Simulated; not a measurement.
A decomposition energy, worked out: Ca3SiSe

Method: DFT PBE, scalar-relativistic, plane waves, PAW. Settings: cutoff 420 eV, Γ-centred meshes spaced at most about 0.3 Å⁻¹ (2π included), Gaussian smearing. No spin polarisation.

The zero of energy is the elements' standard structures at the same level; no fitted shifts are applied.

These are static total energies at zero pressure. No dispersion correction is applied, so the spacing and binding between layers, chains or molecules are poorly described (Ca3SiSe P-31m). The reference form of Se is held partly by dispersion forces, which this level lacks.

A trial structure of Ca3SiSe (reached from: HgAsO3 type (P-31m); relaxed: space group P-31m (No. 162), a = 7.715 Å, c = 12.151 Å) has a formation energy of -0.679 eV/atom. At its composition the lowest mixture among the elements and 9 reference phases computed alike (others may be missing) consists of these:

| phase | source | ΔE_f (eV/atom) |
| --- | --- | --- |
| CaSe (Fm-3m) | textbook type | -2.031 |
| Ca2Si (Pnma) | Materials Project | -0.465 |

Task: Write the balanced decomposition and find its energy per atom, per formula unit and per mole of formula units.

Result: Balancing Ca, Si and Se gives Ca3SiSe → CaSe + Ca2Si. The left side holds 5 atoms, and the products take 2/5 (CaSe) and 3/5 (Ca2Si) of them. The mixture therefore lies at 2/5 × (-2.031) + 3/5 × (-0.465) = -1.091 eV/atom. The reaction energy is -1.091 − (-0.679) = -0.412 eV/atom. Times 5 atoms that is -2.060 eV per Ca3SiSe, and times 96.485 it is -199 kJ per mole of Ca3SiSe. Decomposition is downhill, so the trial structure is unstable against this mixture.
